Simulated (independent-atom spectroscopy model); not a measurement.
Data sheet for Na₃BiO₃ from an independent-atom model

Density 4.906 g/cm³ (from a DFT-relaxed cell); formula mass 326 g/mol; mass fractions Na 21.2 %, Bi 64.1 %, O 14.7 %.

**X-ray optical constants.** Computed refractive index n = 1 − δ + iβ (Henke tables, independent atoms, no near-edge structure). The attenuation length counts photoabsorption alone, and no critical angle is given where β exceeds 0.3 δ.

```tsv
hν (eV)	δ	β	attenuation length (μm)	critical angle (°)
392.4	2.657e-03	1.257e-03	0.200	–
1470	3.333e-04	9.063e-05	0.741	1.48
2293.2	1.343e-04	2.047e-05	2.10	0.939
3090	7.851e-05	2.165e-05	1.47	0.718
6930.3	1.785e-05	1.609e-06	8.85	0.342
12398.4	5.415e-06	1.986e-07	40.1	0.189
16700	3.016e-06	2.549e-07	23.2	0.141
17479.3	2.785e-06	2.178e-07	25.9	0.135
```

The total electron density is 1.27 per Å³.

**Photoelectron survey.** Simulated survey. Each area is atoms × Dirac-Hartree-Slater cross section × dipole angular factor (unpolarised light) × TPP-2M mean free path, with flat transmission and tabulated elemental binding energies, so there are no chemical shifts. The TPP-2M gap parameter is set to 0, which shortens the paths if the solid is an insulator. Listed are full shells bound by more than 14 eV, with kinetic energy above 150 eV and area above 1 % of the strongest (a doublet is listed only if both partners pass the cuts on binding and kinetic energy, and then whole if its stronger partner passes 1 %); Auger lines and the 2s levels of N, O and F are left out, and shallow levels are bands in real solids.

Conditions: photon energy 1486.7 eV, 54.7° between source and analyser.

| binding energy (eV) | assignment | relative intensity |
| --- | --- | --- |
| 23.8 | Bi 5d5/2 | 13.8 |
| 26.9 | Bi 5d3/2 | 9.7 |
| 30.5 | Na 2p | 4.5 |
| 63.5 | Na 2s | 9.7 |
| 92.6 | Bi 5p3/2 | 10.7 |
| 119.0 | Bi 5p1/2 | 4.1 |
| 157.0 | Bi 4f7/2 | 100.0 |
| 159.3 | Bi 5s | 4.1 |
| 162.3 | Bi 4f5/2 | 78.3 |
| 440.1 | Bi 4d5/2 | 81.6 |
| 464.0 | Bi 4d3/2 | 54.4 |
| 532.0 | O 1s | 49.3 |
| 678.8 | Bi 4p3/2 | 32.8 |
| 805.2 | Bi 4p1/2 | 9.3 |
| 939.0 | Bi 4s | 7.6 |
| 1070.8 | Na 1s | 80.6 |

**Electron-excited X-ray lines.** Calculated thin-foil intensities (RBEB ionisation, xraylib yields and rates) for an ideal detector. Only a fixed set of main lines is modelled (Kα, Kβ; from Sc Lℓ, Lη, Lα, Lβ1-4,6,15, Lγ1-3; from Gd Mα and Mβ, which are rough), and Siegbahn partners within 80 eV are merged at their weighted mean. Lines under 0.5 % are left out.

Conditions: 120 keV beam, spectrum up to 20 keV.

Peaks as energy (keV) (assignment, relative intensity): 0.525 (O Kα1,2, 73.4), 1.041 (Na Kα1,2, 100.0), 2.422 (Bi Mα1,2, 75.3), 2.525 (Bi Mβ, 38.3), 9.419 (Bi Lℓ, 2.1), 10.731 (Bi Lα2, 4.1), 10.839 (Bi Lα1, 36.0), 12.480 (Bi Lβ6, 0.53), 12.691 (Bi Lβ4, 1.8), 12.976 (Bi Lβ2,15, 7.8), 13.024 (Bi Lβ1, 13.5), 13.211 (Bi Lβ3, 1.9), 15.248 (Bi Lγ1, 2.8), 15.709 (Bi Lγ3, 0.53).

**X-ray fluorescence.** Calculated with the Sherman equation for a thick sample under monochromatic light: primary fluorescence only, ideal detector. Only a fixed set of main lines is modelled (Kα, Kβ; from Sc Lℓ, Lη, Lα, Lβ1-4,6,15, Lγ1-3; from Gd Mα and Mβ, which are rough), and Siegbahn partners within 80 eV are merged at their weighted mean. Lines under 1 keV or 0.3 % are left out.

Conditions: 12 keV photons, incidence 45°, take-off 45° from the surface.

```
energy (keV)  assignment  relative intensity  depth (μm)
       1.041    Na Kα1,2                 1.1        0.36
       2.422    Bi Mα1,2               100.0         1.6
       2.525       Bi Mβ                61.5         1.8
```

The depth is the 1/e sampling depth of each line in this geometry.
